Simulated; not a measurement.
# Rb3AlAu: balancing the decomposition

The calculation used DFT PBE, scalar-relativistic, plane waves, PAW. Settings: cutoff 420 eV, Γ-centred meshes spaced at most about 0.3 Å⁻¹, and about 0.25 Å⁻¹ or finer for metals (2π included), Gaussian smearing. No spin polarisation.

Formation energies are uncorrected and refer to the elements' standard structures at the same level.

These are static total energies at zero pressure. These runs have no spin–orbit coupling, which can matter for Au.

A trial structure of Rb3AlAu (reached from: Lu3AlC type (Pm-3m); relaxed: space group Pm-3m (No. 221), a = 6.572 Å) has a formation energy of 0.254 eV/atom. At its composition the lowest mixture among the elements and 9 reference phases computed alike (others may be missing) consists of these:

```csv
phase,source,ΔE_f (eV/atom)
Rb (solid),element,-0.002
Al2Au (Fm-3m),Materials Project,-0.434
RbAu (Pm-3m),COD,-0.272
```

The lowest database cell of Rb (-0.002) lies slightly below the reference, hence the non-zero entry.

Question: Write the balanced decomposition and find its energy per atom, per formula unit and per mole of formula units.

Answer: Balancing Rb, Al and Au gives 2 Rb3AlAu → 5 Rb + Al2Au + RbAu. The left side holds 10 atoms, and the products take 5/10 (Rb), 3/10 (Al2Au) and 2/10 (RbAu) of them. The mixture therefore lies at 5/10 × (-0.002) + 3/10 × (-0.434) + 2/10 × (-0.272) = -0.186 eV/atom. The reaction energy is -0.186 − (0.254) = -0.440 eV/atom. Times 5 atoms that is -2.200 eV per Rb3AlAu, and times 96.485 it is -212 kJ per mole of Rb3AlAu. Decomposition is downhill, so the trial structure is unstable against this mixture.
